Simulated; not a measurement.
# How far is this CuF₂ from the hull?

These are results of an electronic-structure code, DFT PBE, scalar-relativistic, plane waves, PAW, not measurements. All cells share a 420 eV cutoff and Γ-centred k meshes spaced at most about 0.3 Å⁻¹ (about 0.25 or finer for metals, 2π included). Spin is collinear.

The zero of energy is the elements' standard structures at the same level (F₂ as a molecule); no fitted shifts are applied.

Temperature and zero-point effects are left out. Weakly bound directions are ill-defined at this level, which has no dispersion term (P2_1/c), and this can change margins and order among such cells. In such compounds of Cu a zero gap at this level may well be an artefact, since no Hubbard U is applied. The magnetic state reached may not be the lowest.

The competitors are the elements and 2 reference phases of this chemical system (from databases or known types: CuF, CuF2), relaxed at the same level; other known phases may be missing.

The candidate was reached from: Cu2Se type (F-43m).

```cif
data_structure
_symmetry_space_group_name_H-M 'F-43m'
_symmetry_Int_Tables_number 216
_cell_length_a 5.1823
_cell_length_b 5.1823
_cell_length_c 5.1823
_cell_angle_alpha 90.000
_cell_angle_beta 90.000
_cell_angle_gamma 90.000
_cell_volume 139.18
loop_
_atom_site_label
_atom_site_type_symbol
_atom_site_symmetry_multiplicity
_atom_site_Wyckoff_symbol
_atom_site_fract_x
_atom_site_fract_y
_atom_site_fract_z
_atom_site_occupancy
Cu1 Cu 4 a 0.00000 0.00000 0.00000 1
F1 F 4 d 0.25000 0.25000 0.75000 1
F2 F 4 b 0.50000 0.00000 0.00000 1
```

Question: Where does it stand against these competitors?

Answer: Not the lowest form: another structure of the same formula lies lower. Its formation energy is -0.584 eV/atom. The lowest competing phase at this composition is this:

| phase | space group | source | share of atoms | ΔE_f (eV/atom) |
| --- | --- | --- | --- | --- |
| CuF2 | P2_1/c (No. 14) | Materials Project | 1.0000 | -1.499 |

The candidate lies 0.92 eV/atom above this phase. The candidate matches no cell in the subsets of the Crystallography Open Database and the Materials Project at hand. A phase this far over the hull is unlikely to be made. It carries parallel moments up to 0.6 μB.
